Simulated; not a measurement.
Crystals of one structure type (CsCl type) and one family of elements, relaxed and computed with plane-wave PAW r²SCAN.

| crystal | V (Å³/atom) | K_Hill (GPa) |
|---|---|---|
| TaN | 10.22 | 336 |
| NbP | 15.00 | 196 |
| TaAs | 16.37 | 190 |
| NbAs | 16.52 | ? |

Problem. Fit a straight line to ln K against ln V and predict the withheld value.

Solution. Least squares on the 3 shown rows: ln K = -1.27 × ln V + (8.761), with a scatter of 3 %. For NbAs this gives 181. The run itself gave 175, a miss about as large as the scatter.

Constructed cells (a structure type filled with these elements, in neither database checked): TaN, CsCl type; NbP, CsCl type; TaAs, CsCl type; NbAs, CsCl type. None of the four is the usual ambient phase of its compound. All cells were relaxed under the symmetry of their starts (and spin orders); stability against distortions was not tested throughout. Rows with no word on spin ran without spin polarisation. Spin–orbit coupling is left out wherever it is not named.

Potentials: the later of the program's two PAW sets.
